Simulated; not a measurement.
An elastic tensor (GPa, Voigt order, standard axes) from DFT-PBEsol with PAW potentials:

```
  368    122   84.7  -56.1    0.0    0.0
  122    368   84.7   56.1    0.0    0.0
 84.7   84.7    334    0.0    0.0    0.0
-56.1   56.1    0.0   13.6    0.0    0.0
  0.0    0.0    0.0    0.0   13.6  -56.1
  0.0    0.0    0.0    0.0  -56.1    123
```

Q: Pick the material that matches.
A. ZnSnN2, R-3m (Zn on 3a, Sn on 3b, N on 6c)
B. SiBCN, P3m1 (B on 1b, Si on 1c, C on 1b, N on 1c)
C. B4C, R-3m (B on 18h, B on 18h, C on 6c, C on 3b)
D. C, R-3m (C on 6c, C on 6c, C on 6c)

A: A, ZnSnN2, R-3m (Zn on 3a, Sn on 3b, N on 6c)

The start of the workflow was typed in or built on a structure type; neither database checked (COD, Materials Project) lists it. Its standing as an ambient phase is unchecked. The cell was relaxed with PBEsol under the symmetry of its start. At this level the phase is mechanically unstable. Its formation energy is positive at this level, so the cell may be metastable or incomplete. Spin–orbit coupling is left out wherever it is not named.

Potentials: the earlier of the program's two PAW sets. The files were generated under PBE; for other functionals the program regenerates the frozen cores, and for LDA and PBEsol the local potential too.
